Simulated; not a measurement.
**Al₂W and its competing phases**

Method: DFT PBE, scalar-relativistic, plane waves, PAW. Settings: cutoff 420 eV, Γ-centred meshes spaced at most about 0.3 Å⁻¹, and about 0.25 Å⁻¹ or finer for metals (2π included), Gaussian smearing. No spin polarisation.

The zero of energy is the elements' standard structures at the same level; no fitted shifts are applied.

All energies are static (0 K, no zero-point motion). These runs have no spin–orbit coupling, which can matter for W.

The competitors are the elements and 3 reference phases of this chemical system (from databases or known types: Al2W, Al4W, Al5W), relaxed at the same level; other known phases may be missing.

The candidate was reached from: a relaxed cell, shaken at random and relaxed again.

```
Al W
1.0
    10.20417    0.00000    0.00000
     0.00000    3.34552    0.00000
     0.00000    0.00000    6.07784
Al W
8 4
Direct
  0.89918 0.75000 0.01746
  0.29456 0.75000 0.88004
  0.79456 0.75000 0.61996
  0.39918 0.75000 0.48254
  0.10082 0.25000 0.98254
  0.70544 0.25000 0.11996
  0.20544 0.25000 0.38004
  0.60082 0.25000 0.51746
  0.05405 0.75000 0.63884
  0.55405 0.75000 0.86116
  0.94595 0.25000 0.36116
  0.44595 0.25000 0.13884
```

**Question.** Into what would it decompose?

**Answer.** Its formation energy is 0.150 eV/atom. The lowest competing mixture at this composition is this:

```
phase       space group             source  share of atoms  ΔE_f (eV/atom)
    W                 -            element          0.2000           0.000
 Al5W  P6_322 (No. 182)  Materials Project          0.8000          -0.154
```

The mixture lies at -0.123 eV/atom, and the candidate lies 0.27 eV/atom above it. The candidate matches no cell in the subsets of the Crystallography Open Database and the Materials Project at hand. The margin is far too high for a likely synthesis. The Crystallography Open Database lists this formula in another space group (No. 181).
